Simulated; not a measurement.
**Computed properties of BPt**

BPt:
Space group P6₃/mmc (No. 194); a = 3.712 Å, b = 3.712 Å, c = 3.688 Å, α = 90.00°, β = 90.00°, γ = 120.00°

| atom | site | symmetry | x | y | z |
|---|---|---|---|---|---|
| Pt | 2c | -6m2 | 0.3333 | 0.6667 | 0.2500 |
| B | 2a | -3m. | 0.0000 | 0.0000 | 0.0000 |

Space group P6_3/mmc (No. 194), NiAs type; conventional cell a = 3.712 Å, b = 3.712 Å, c = 3.688 Å, α = 90.00°, β = 90.00°, γ = 120.00°.

Method: plane-wave PAW r²SCAN. Structure relaxed to zero pressure with the same functional. Other levels are named where they apply.

### Cell and energy

```json
{
  "volume_per_atom": "11.00 Å³",
  "density": "15.54 g/cm³",
  "Formation energy from the elements (no fitted shifts)": "63 meV/atom"
}
```

### Electronic structure

```json
{
  "electronic_character": "metallic (no gap)",
  "Density of states at the Fermi level": "0.46 states/eV per atom (mean over ±0.08 eV)",
  "Gap with spin–orbit coupling": "none (metallic)"
}
```

### Mechanics

```json
{
 "Bulk modulus (Birch–Murnaghan fit)": "273 GPa",
 "Pressure derivative B′": "4.6"
}
```

### Charges

```json
{
 "bader_charges": "Pt -0.16, B +0.16 e"
}
```

The workflow started from an entry of the Crystallography Open Database (COD). Its standing as an ambient phase is unchecked. The r²SCAN relaxation kept the symmetry of its start; whether a distortion lowers the energy is not shown. No spin polarisation was allowed. The references are the lowest solids computed at this level, not always the standard phases. Scalar-relativistic: spin–orbit coupling is off unless named, which matters more the heavier the elements.

Potentials: the later of the program's two PAW sets.
